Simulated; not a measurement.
Level of theory: DFT r2SCAN, scalar-relativistic, plane waves, PAW.

Cutoff 500 eV; k points 6×6×6 on the computed 5-atom cell (Γ-centred); Gaussian smearing, width 0.02 eV; no spin polarisation.

```
CELL_PARAMETERS angstrom
3.11072 1.79597 3.70744
-3.11072 1.79597 3.70744
0.00000 -3.59195 3.70744
ATOMIC_POSITIONS crystal
Rb 0.50978 0.50978 0.50978
As 0.97726 0.97726 0.97726
O 0.07231 0.73545 0.07231
O 0.73545 0.07231 0.07231
O 0.07231 0.07231 0.73545
```

Q: Is this geometry at equilibrium? Which atom feels the largest force?

A: It isn't. Atom 3 (O) feels (61.50, -35.50, -8.99) eV/Å, 71.575 eV/Å in size, and symmetry-related atoms feel the same size.

Q: Give all forces and the stress.

A:
| atom | Fx | Fy | Fz |
| --- | --- | --- | --- |
| Rb1 | 0.000 | 0.000 | -0.194 |
| As2 | 0.000 | 0.000 | 27.153 |
| O3 | 61.495 | -35.504 | -8.987 |
| O4 | -61.495 | -35.504 | -8.987 |
| O5 | 0.000 | 71.009 | -8.987 |
Stress (GPa, compression positive):
```
164.16   0.00   0.00
  0.00 164.16   0.00
  0.00   0.00   3.81
```

Some atoms are far too close here, so the PAW spheres overlap strongly and the numbers are rough.

Cost: 1 run of about 0.39 core-minutes, on Arm Neoverse V2 (shared hosts).